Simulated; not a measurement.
NbP and its competing phases

Theory: DFT PBE, scalar-relativistic, plane waves, PAW. All cells share a 420 eV cutoff and Γ-centred k meshes spaced at most about 0.3 Å⁻¹ (about 0.25 or finer for metals, 2π included). No spin polarisation.

Energies over the elements count from the elements' standard structures at the same level, with no fitted energy shifts. The references include black phosphorus.

All energies are static (0 K, no zero-point motion). The reference form of P is held partly by dispersion forces, which this level lacks.

The competitors are the elements and 6 reference phases of this chemical system (from databases or known types: Nb2P, Nb3P, Nb5P3, Nb7P4, NbP, NbP2), relaxed at the same level; other known phases may be missing.

The candidate was reached from: ScTe type (P6_3/mmc).

```
Nb P
1.0
     3.31446    0.00000    0.00000
    -1.65723    2.87040    0.00000
     0.00000    0.00000    6.72273
Nb P
2 2
Direct
  0.00000 0.00000 0.00000
  0.00000 0.00000 0.50000
  0.33333 0.66667 0.25000
  0.66667 0.33333 0.75000
```

Question: Is it stable, and against what?

Answer: Not the lowest form: another structure of the same formula lies lower. Its formation energy is -0.980 eV/atom. The lowest competing phase at this composition is this:

```tsv
phase	space group	source	share of atoms	ΔE_f (eV/atom)
NbP	I4_1md (No. 109)	Materials Project	1.0000	-1.039
```

The candidate lies 59 meV/atom above this phase. The candidate matches no cell in the subsets of the Crystallography Open Database and the Materials Project at hand. It is metastable at best. Whether it is a true minimum wasn't tested by phonons. The Crystallography Open Database lists this formula in another space group (No. 141).
